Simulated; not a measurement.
MgSnP2, ordered on the zincblende lattice (P-4m2) with 8 atoms a cell at its r2SCAN geometry, run in a PAW code at 2 levels of theory. Note: simulated data, non-magnetic, for a generated structure that need not be the stable one.

The r2SCAN input:
```yaml
crystal:
  lattice:
    - [4.1757057126, 0.0, 0.0]
    - [0.0, 4.1757057126, 0.0]
    - [0.0, 0.0, 11.6367596941]
  atoms:
    - { symbol: Mg, position: [0.5, 0.0, 0.8917741681] }
    - { symbol: P, position: [0.5, 0.5, 0.0] }
    - { symbol: Mg, position: [0.0, 0.5, 0.1082258319] }
    - { symbol: P, position: [0.0, 0.0, 0.2451876112] }
    - { symbol: Sn, position: [0.5, 0.0, 0.3643345957] }
    - { symbol: P, position: [0.5, 0.5, 0.5] }
    - { symbol: Sn, position: [0.0, 0.5, 0.6356654043] }
    - { symbol: P, position: [0.0, 0.0, 0.7548123888] }
kpoints:
  mp_grid: { grid: [6, 6, 2] }
  band_path:
    path:
      - [0.0, 0.0, 0.0]
      - [0.0, 0.5, 0.0]
      - [0.5, 0.5, 0.0]
      - [0.0, 0.0, 0.5]
      - [0.0, 0.5, 0.5]
      - [0.5, 0.5, 0.5]
      - [0.0, 0.5, 0.05]
      - [0.0, 0.0, 0.05]
    npoints: 1
hamiltonian:
  xc: r2scan
scf:
  occupations: { method: fermi_dirac, width: 0.02 }
  n_extra_bands: 6
output:
  forces: true
  stress: true
  eigenvalues: true
  write_density: true
  write_potential: true
  elf: true
  volumetric_format: npy
```

Main results, then, where recorded, the levels near the gap in eV from the Fermi energy (columns number the bands from 0), one row a point of the path (Γ, X, M, Z, R, A, X–R (0.10), Γ–Z (0.10)):
```
Crystal: 8 atoms, lattice volume = 202.905 Å³
Symmetry: 8 space group operations
Space group: P-4m2 (ITA 115)
```
```
Basis set: ecut = 500 eV, 5123 PW (Γ)
k-points: 20 of 72
SCF converged after 9 iterations
Free energy (F): -18968.625177 eV
Internal energy: -18968.622691 eV  (E = F + TS)
E sigma→0 (E₀):  -18968.623934 eV
Entropy (-TS):   -0.002486 eV (-0.311 meV/atom)
Fermi energy:    6.081209 eV
--- Forces (eV/Å), atoms counted from 1 ---
  atom   1  Mg      0.00000      0.00000    -0.00041
  atom   2  P       0.00000      0.00000      0.00000
  atom   3  Mg      0.00000      0.00000      0.00041
  atom   4  P       0.00000      0.00000      0.00286
  atom   5  Sn      0.00000      0.00000    -0.00176
  atom   6  P       0.00000      0.00000      0.00000
  atom   7  Sn      0.00000      0.00000      0.00176
  atom   8  P       0.00000      0.00000    -0.00286
--- Stress (GPa, compression-positive) ---
        0.010829       0.000000       0.000000
        0.000000       0.010829       0.000000
        0.000000       0.000000      -0.012237
  P = ⅓ Tr σ = 0.0031 GPa (0.031 kbar)
```
```tsv
band_31	band_32	band_33	band_34	band_35	band_36
-0.745	-0.186	-0.186	-0.141	0.203	0.382
-1.162	-0.721	-0.019	0.031	0.313	2.747
-1.713	-1.713	-1.010	0.450	1.083	1.083
-1.400	-0.271	-0.271	0.195	0.242	0.791
-1.243	-1.163	-0.021	0.424	0.556	2.774
-1.847	-1.847	-1.178	0.985	1.328	1.328
-1.162	-0.738	-0.019	0.046	0.320	2.748
-0.775	-0.188	-0.188	-0.118	0.204	0.386
```

r2SCAN gives no gap: the lowest nominally empty band dips 0.12 eV below the top of the last filled one (its bottom at Γ, the top at X), so the cell is a metal or semimetal at this level.

HSE06. Against the first input these blocks differ (the band path and keys that only write files left aside):
```yaml
kpoints:
  mp_grid: { grid: [4, 4, 2] }
hamiltonian:
  xc: hse06
```

```
Basis set: ecut = 420 eV, 3919 PW (Γ)
k-points: 12 of 32
Exchange kernel: α = 0.2500, screened, ω = 0.2079 Å⁻¹, Wigner–Seitz truncation, v(0) = 1041.0457 eV·Å³, q-mesh 4×4×2
hybrid outer 1: dexx = +2.973e-2 eV, tail = 4.17e-3 eV
hybrid outer 2: dexx = +1.602e-4 eV, tail = 4.65e-6 eV, Δε = 3.43e-2 eV, ΔF = 1.89e-1 eV/Å
hybrid outer 3: dexx = +3.983e-7 eV, tail = 1.05e-8 eV, Δε = 1.53e-3 eV, ΔF = 3.84e-3 eV/Å
hybrid SCF converged: 3 outer / 33 inner (+15 warm-up)
Free energy (F): -18930.871472 eV
Internal energy: -18930.870572 eV  (E = F + TS)
E sigma→0 (E₀):  -18930.871022 eV
Entropy (-TS):   -0.000900 eV (-0.113 meV/atom)
Fermi energy:    5.979526 eV
--- Forces (eV/Å), atoms counted from 1 ---
  atom   1  Mg      0.00000      0.00000      0.14543
  atom   2  P       0.00000      0.00000      0.00000
  atom   3  Mg      0.00000      0.00000    -0.14543
  atom   4  P       0.00000      0.00000      0.13080
  atom   5  Sn      0.00000      0.00000    -0.00326
  atom   6  P       0.00000      0.00000      0.00000
  atom   7  Sn      0.00000      0.00000      0.00326
  atom   8  P       0.00000      0.00000    -0.13080
--- Stress (GPa, compression-positive) ---
       -0.166169       0.000000       0.000000
        0.000000      -0.166169       0.000000
        0.000000       0.000000      -0.651623
  P = ⅓ Tr σ = -0.3280 GPa (-3.280 kbar)
```
```tsv
band_31	band_32	band_33	band_34	band_35	band_36
-0.840	-0.267	-0.267	0.047	0.356	0.604
-1.441	-0.817	-0.075	0.213	0.540	3.010
-1.926	-1.926	-1.120	0.603	1.341	1.341
-1.648	-0.350	-0.350	0.364	0.467	1.038
-1.442	-1.335	-0.077	0.612	0.804	3.030
-2.061	-2.061	-1.289	1.176	1.611	1.611
-1.441	-0.833	-0.076	0.226	0.547	3.011
-0.867	-0.269	-0.269	0.068	0.358	0.607
```

The HSE06 gap is indirect, 0.12 eV (X to Γ), below the direct gap of 0.29 eV at X. With the atoms held, the mean pressure is -0.3 GPa (compression positive). The stress of a hybrid is loosely converged here.

Small level splittings and stresses of the hybrids carry the error of their coarser meshes.

Totals of different functionals can't be compared.

No spin-orbit coupling is included; it can move band edges with weight on the heavy atoms by tenths of an eV.

The meshes of the hybrids are coarse, so their gaps aren't converged to the digits shown.

Time and hardware: 5 timed runs behind this (inputs of 8 atoms) needed 14 to 82 s of wall time each (median 38 s), on 2 threads of AMD EPYC 7R13 (Zen 3), plus one NVIDIA H100 GPU for one of the runs. Among them: r2SCAN single point, 14 s on 2 threads; r2SCAN relaxation, 58 s on 2 threads; HSE06 single point, 82 s on one NVIDIA H100 GPU, with 2 threads. The times give a sense of scale, and aren't a controlled comparison. The hosts were shared, so the times are rough. The program was a development build.
